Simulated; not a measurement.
Monolayer Si (flat triangular-type, P6/mmm in the vacuum cell, 1 atoms) under equal strain ε along x and y, atoms relaxed, plane-wave PAW r²SCAN+D4. Strained cells keep size and symmetry, so buckling is not allowed; words on stability below refer to the unstrained layer.

```tsv
ε (%)	tension xx (N/m)
-4	-4.98
-2	-1.81
0	0.00
2	1.65
4	?
```

Fit the shown tensions and predict the withheld one.

A parabola gives σ = 0.18 + 89.5ε + (-950)ε² N/m, whose slope estimates C11 + C12. At ε = 0.04 that is 2.24 N/m. The run itself gave 3.23 N/m.

The layer was typed in or built on a layer type; whether it exists free-standing was not checked. It is flat by the symmetry kept. The cell was relaxed with r²SCAN+D4 under the symmetry of its start; whether a distortion lowers the energy is not shown.

Potentials: the later of the program's two PAW sets.
